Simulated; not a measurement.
A plane-wave DFT run (scalar-relativistic PAW potentials unless the input names others): input and command.

```yaml
crystal:
  lattice:
    - [7.3402976899, 0.0, 0.0]
    - [-3.670148845, 6.3568842708, 0.0]
    - [0.0, 0.0, 3.8889615501]
  atoms:
    - { symbol: Sc, position: [0.3333333333, 0.6666666667, 0.0] }
    - { symbol: Sc, position: [0.6666666667, 0.3333333333, 0.0] }
    - { symbol: Te, position: [0.5, 0.0, 0.5] }
    - { symbol: Te, position: [0.5, 0.5, 0.5] }
    - { symbol: Te, position: [0.0, 0.5, 0.5] }
    - { symbol: As, position: [0.0, 0.0, 0.0] }
basis:
  ecutwfc: 420
kpoints:
  mp_grid: { grid: [6, 6, 10] }
hamiltonian:
  xc: pbe
scf:
  occupations: { method: gaussian, width: 1.0 }
  max_iter: 100
output:
  forces: true
  eigenvalues: true
  stress: true
relax:
  adjacent_minimum: "off"
  f_tol: 0.01
  max_steps: 80
  cell: { stress_tol: 0.05 }
```

```bash
dft run input.yaml --threads 1 --pin off --max-ram 2560MiB --backend cpu --events-out ev --progress --plain --runs-dir out
```

Abridged log:
```
The last accepted step is kept in <dir> (removed where the run ends without a failure and the disk answers)
band count auto-derived: 57 (N_el = 85.0; filled up to band 43; 51 by the electrons, moments and atoms)
Pseudopotentials: kind: paw
Pseudopotential: Sc, paw, valence charge 11, recommended cutoff 420 eV (normal)
Pseudopotential: Te, paw, valence charge 16, recommended cutoff 420 eV (normal)
Pseudopotential: As, paw, valence charge 15, recommended cutoff 420 eV (normal)
Functional definition: PBE
Crystal: 6 atoms, lattice volume = 181.464 Å³
Basis set: ecut = 420 eV, 3529 PW (Γ), exchange–correlation on 100×100×54 points (8 copies of the dense FFT grid, shifted against one another)
Bands: 57, of which v1, the nominal top of the filled ones, is band 43 counted from 1 (42 counted from 0)
Symmetry: 24 space group operations
Space group: P6/mmm (ITA 191), of the structure as read, at distance tolerance 5.7e-5 Å
k-points: 42 of 360
Initial density: superposition of atomic densities (neutral atoms: chi_scale 0, normalization atom), corrected by the library's trained network
Initial wavefunctions: pseudopotential atomic-orbital guess
Functional: x = pbe(κ = 0.804, μ = 0.21951497), c = pbe(β = 0.06672455)
SCF iter   1: F=—  HF=-30070.962113 eV  |F-HF|=—  |Δ(HF+E_count)|=         —  Δρ=8.82e-3  dr2=5.53e-1  ethr=1.77e-3  ⟨swp⟩=6.3  Hψ=9289  notcnv=0
SCF iter   2: F=—  HF=-30070.929465 eV  |F-HF|=—  |Δ(HF+E_count)|=   3.26e-2  Δρ=5.07e-3  dr2=2.05e-1  ethr=6.50e-4  ⟨swp⟩=1.0  Hψ=2772  notcnv=0
SCF iter   3: F=—  HF=-30070.912188 eV  |F-HF|=—  |Δ(HF+E_count)|=   1.73e-2  Δρ=8.16e-4  dr2=2.77e-3  ethr=2.41e-4  ⟨swp⟩=1.0  Hψ=2394  notcnv=0
SCF iter   4: F=—  HF=-30070.911687 eV  |F-HF|=—  |Δ(HF+E_count)|=   5.01e-4  Δρ=3.78e-4  dr2=4.93e-4  ethr=3.26e-6  ⟨swp⟩=2.0  Hψ=4033  notcnv=0
SCF iter   5: F=—  HF=-30070.911795 eV  |F-HF|=—  |Δ(HF+E_count)|=   1.08e-4  Δρ=1.45e-4  dr2=6.48e-5  ethr=5.80e-7  ⟨swp⟩=2.0  Hψ=4127  notcnv=0
SCF iter   6: F=—  HF=-30070.911792 eV  |F-HF|=—  |Δ(HF+E_count)|=   3.86e-6  Δρ=6.01e-5  dr2=1.25e-5  ethr=7.63e-8  ⟨swp⟩=2.0  Hψ=4158  notcnv=0
SCF iter   7: F=—  HF=-30070.911784 eV  |F-HF|=—  |Δ(HF+E_count)|=   7.80e-6  Δρ=3.01e-5  dr2=2.97e-6  ethr=1.47e-8  ⟨swp⟩=2.0  Hψ=3550  notcnv=0
SCF iter   8: F=—  HF=-30070.911785 eV  |F-HF|=—  |Δ(HF+E_count)|=   8.24e-7  Δρ=7.46e-6  dr2=1.78e-7  ethr=3.49e-9  ⟨swp⟩=2.0  Hψ=3009  notcnv=0
   ...
SCF iter   6: F=-30070.959452 eV  HF=-30070.959452 eV  |F-HF|=2.51e-10  |Δ(HF+E_count)|=   2.06e-8  Δρ=9.98e-7  dr2=4.38e-9  ethr=4.40e-11  ⟨swp⟩=4.1  Hψ=7081  notcnv=0
SCF 4 converged in 6 iterations: F = -30070.959452 eV  dr2 = 4.38e-9
relax step   4: F+E_penalty+E_count = -30070.95945233 eV  Δ(F+E_penalty+E_count) = -2.223e-4 eV  max|allowed force component| = 3.161e-17 eV/Å  Δτ_max = 0.0000 Å  P = -0.001 GPa  Ω = 189.952 Å³  energy of the carried Pulay correction = -1.130e-3 eV  (6 SCF iters, dr2 threshold 3.74e-8 eV, accepted)
Basis set: ecut = 420 eV, 3733 PW (Γ), exchange–correlation on 108×108×54 points (8 copies of the dense FFT grid, shifted against one another)
Initial wavefunctions: pseudopotential atomic-orbital guess (no wavefunctions were taken with the density)
SCF iter   1: F=—  HF=-30070.958781 eV  |F-HF|=—  |Δ(HF+E_count)|=         —  Δρ=2.43e-4  dr2=3.08e-6  ethr=3.37e-7  ⟨swp⟩=4.6  Hψ=15378  notcnv=0
SCF iter   2: F=—  HF=-30070.960090 eV  |F-HF|=—  |Δ(HF+E_count)|=   1.31e-3  Δρ=1.23e-4  dr2=7.95e-7  ethr=3.63e-9  ⟨swp⟩=2.9  Hψ=4791  notcnv=0
SCF iter   3: F=—  HF=-30070.960534 eV  |F-HF|=—  |Δ(HF+E_count)|=   4.44e-4  Δρ=1.20e-5  dr2=1.49e-8  ethr=9.35e-10  ⟨swp⟩=2.0  Hψ=3070  notcnv=0
SCF iter   4: F=—  HF=-30070.960538 eV  |F-HF|=—  |Δ(HF+E_count)|=   3.92e-6  Δρ=1.35e-6  dr2=2.85e-9  ethr=1.75e-11  ⟨swp⟩=2.0  Hψ=3649  notcnv=0
SCF iter   5: F=—  HF=-30070.960538 eV  |F-HF|=—  |Δ(HF+E_count)|=  8.51e-10  Δρ=6.14e-7  dr2=5.61e-10  ethr=3.35e-12  ⟨swp⟩=2.0  Hψ=3528  notcnv=0
SCF iter   6: F=—  HF=-30070.960538 eV  |F-HF|=—  |Δ(HF+E_count)|=   6.28e-9  Δρ=1.41e-7  dr2=1.15e-10  ethr=1.00e-12  ⟨swp⟩=2.0  Hψ=2479  notcnv=0
SCF iter   7: F=-30070.960538 eV  HF=-30070.960538 eV  |F-HF|=7.28e-12  |Δ(HF+E_count)|=  3.27e-11  Δρ=4.87e-8  dr2=1.04e-11  ethr=1.00e-12  ⟨swp⟩=4.0  Hψ=7120  notcnv=0
SCF 5 converged in 7 iterations: F = -30070.960538 eV  dr2 = 1.04e-11
SCF converged after 7 iterations
Free energy (F): -30070.960538 eV
Harris-Foulkes:  -30070.960538 eV  (|F-HF|=7.28e-12)
Internal energy: -30068.636248 eV  (E = F + TS)
E sigma→0 (E₀):  -30069.798393 eV
Entropy (-TS):   -2.324290 eV (-387.382 meV/atom)
Fermi energy:    7.687932 eV
--- Forces (eV/Å), atoms counted from 1 ---
  atom   1  Sc     0.00000000     0.00000000     0.00000000
  atom   2  Sc     0.00000000     0.00000000     0.00000000
  atom   3  Te     0.00000000     0.00000000     0.00000000
  atom   4  Te     0.00000000     0.00000000     0.00000000
  atom   5  Te     0.00000000     0.00000000     0.00000000
  atom   6  As     0.00000000     0.00000000     0.00000000
--- Stress (GPa, compression-positive) ---
       -0.004578       0.000000       0.000000
        0.000000      -0.004578       0.000000
        0.000000       0.000000      -0.000505
  P = ⅓ Tr σ = -0.0032 GPa (-0.032 kbar)
--- Relaxed structure (4 steps of the walk, 4 accepted, 1 SCFs on fresh bases) ---
  F+E_penalty+E_count = -30070.96053784 eV   max|allowed force component| = 2.698e-17 eV/Å   (the final SCF, on the basis selected at the relaxed cell)
  cell:  # Å, volume = 189.9518 Å³
    - [7.57113964, 0.0, 0.0]
    - [-3.78556982, 6.55679927, 0.0]
    - [0.0, 0.0, 3.82639813]
  atoms:
    - { symbol: Sc, position: [0.33333333, 0.66666666, 0.0] }
    - { symbol: Sc, position: [0.66666666, 0.33333333, 0.0] }
    - { symbol: Te, position: [0.5, 0.0, 0.5] }
    - { symbol: Te, position: [0.5, 0.49999999, 0.5] }
    - { symbol: Te, position: [0.0, 0.49999999, 0.5] }
    - { symbol: As, position: [0.0, 0.0, 0.0] }
```

Q: Find the fault.

A: The fault is a smearing of electronvolts (scf.occupations: {"method": "gaussian", "width": 0.1} → {"method": "gaussian", "width": 1.0}, the first being the value of the sound run). Setting it back cures it. The run converged all the same, with an energy at zero smearing 6.78 meV/atom below the reference's, a relaxed volume of 31.66 Å³/atom, pressure 0.00 GPa, largest force 0.000 eV/Å, no gap on the mesh, so convergence alone doesn't show that an input is right. A reference run from the same start on usual settings converged, and the end of its own relaxation has a relaxed volume of 30.69 Å³/atom, pressure -0.02 GPa, largest force 0.000 eV/Å, no gap on the mesh.

It took 3 min on 1 thread of Arm Neoverse V1, on a shared host, peak memory 0.67 GiB.